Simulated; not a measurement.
Method: DFT PBE, scalar-relativistic, plane waves, PAW. Settings: cutoff 420 eV, Γ-centred meshes spaced at most about 0.3 Å⁻¹, and about 0.25 Å⁻¹ or finer for metals (2π included), Gaussian smearing. No spin polarisation.

Temperature and zero-point effects are left out.

Two relaxed structures of K2GeTe:

A.

Space group P4/mmm (No. 123). a = 6.728 Å, b = 6.728 Å, c = 3.048 Å, α = 90.00°, β = 90.00°, γ = 90.00°
| atom | site | symmetry | x | y | z |
| --- | --- | --- | --- | --- | --- |
| K | 2f | mmm. | 0.5000 | 0.0000 | 0.0000 |
| Ge | 1c | 4/mmm | 0.5000 | 0.5000 | 0.0000 |
| Te | 1b | 4/mmm | 0.0000 | 0.0000 | 0.5000 |

B.

Space group P6/mmm (No. 191). a = 6.060 Å, b = 6.060 Å, c = 5.527 Å, α = 90.00°, β = 90.00°, γ = 120.00°
```json
{"atom": "K", "site": "2c", "symmetry": "-6m2", "x": "0.3333", "y": "0.6667", "z": "0.0000"}
{"atom": "Ge", "site": "1a", "symmetry": "6/mmm", "x": "0.0000", "y": "0.0000", "z": "0.0000"}
{"atom": "Te", "site": "1b", "symmetry": "6/mmm", "x": "0.0000", "y": "0.0000", "z": "0.5000"}
```

Problem. Which form is favoured at zero pressure, and by what margin per atom?

Solution. A is lower, by 21 meV/atom. A has space group P4/mmm (No. 123), 34.5 Å³/atom and no gap on its mesh; B has space group P6/mmm (No. 191), 43.9 Å³/atom and no gap. Counting Ge or Te atoms around K (for each partner element, those within 1.25 times its shortest distance or 1.15 times the sum of covalent radii, where it is the nearest in units of that sum or under 1.3), A has K 6 and B has K 3. The denser one is the lower, and pressure would at first widen the difference. In A, around K lie 2 K at 3.05 Å, 2 Ge at 3.36 Å and 4 Te at 3.69 Å; Ge is surrounded by 2 Ge at 3.05 Å and 4 K at 3.36 Å; Te has 2 Te at 3.05 Å and 8 K at 3.69 Å. In B, around K lie 3 K at 3.50 Å and 3 Ge at 3.50 Å; around Ge lie 2 Te at 2.76 Å and 6 K at 3.50 Å; Te is surrounded by 2 Ge at 2.76 Å. Both come from invented guesses.

The k mesh leaves some 4 meV/atom of noise in the energy of each metallic cell. These runs have no spin–orbit coupling, which can matter for Te. Cells relaxed within their symmetry can be saddle points.
